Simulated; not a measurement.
TiRu (CsCl type, space group No. 221) under volume change, the unnamed program at the PBE level (PAW), scaled uniformly.

| V (Å³/atom) | E − E(relaxed) (meV/atom) | P (GPa) |
|---|---|---|
| 13.310 | (withheld) | (withheld) |
| 13.748 | 39.1 | 15.08 |
| 14.187 | 9.2 | 6.94 |
| 14.626 | 0.0 | 0.00 |
| 15.065 | (withheld) | (withheld) |
| 15.504 | 31.7 | -10.97 |
| 15.942 | 67.8 | -15.28 |

### Question
Complete the blanks.

### Answer

- 13.310, E − E(relaxed) (meV/atom): 93.2
- 13.310, P (GPa): 24.67
- 15.065, E − E(relaxed) (meV/atom): 8.3
- 15.065, P (GPa): -5.92

### Question
What does a third-order Birch–Murnaghan fit give for V₀, B₀ and B′?

### Answer
V₀ = 14.63 Å³/atom, B₀ = 213 GPa, B′ = 4.3.

Space group Pm-3m (CsCl type). The workflow started from an entry of the Crystallography Open Database (COD). Its standing as an ambient phase is unchecked. The cell was relaxed with PBE under the symmetry of its start; its stability against distortions is not shown here. No spin polarisation was allowed.

Potentials: the later of the program's two PAW sets.
